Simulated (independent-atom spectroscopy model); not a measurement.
Calculated core-loss signals from Born partial cross sections, each subshell integrated from its own tabulated edge; fine structure, white lines and giant resonances are missing. Listed are K, p, d and f edges from 35 to 3200 eV; where a pair is split by more than 0.35 of the window only the lower edge is given, and overlap of windows is ignored. Conditions: 200 keV beam, collection semi-angle 50 mrad, window 50 eV.

Task: Every element of the compound shows at least one peak. Which elements are present, and in what ratio?

```
edge (eV)  relative intensity
       64               100.0
      405                11.3
      532                 5.7
      618                 1.8
```

In this model the signal per atom, relative to the largest, is 1.00 for the peak at 64, 0.0284 for the peak at 532.

Result: CdO₂. Assignments: 64 Cd N2,3, 405 Cd M4,5, 532 O K, 618 Cd M3. Intensity over signal per atom gives Cd 100.0/1.00 ≈ 100, O 5.7/0.0284 ≈ 200, in the ratio 1 : 2.
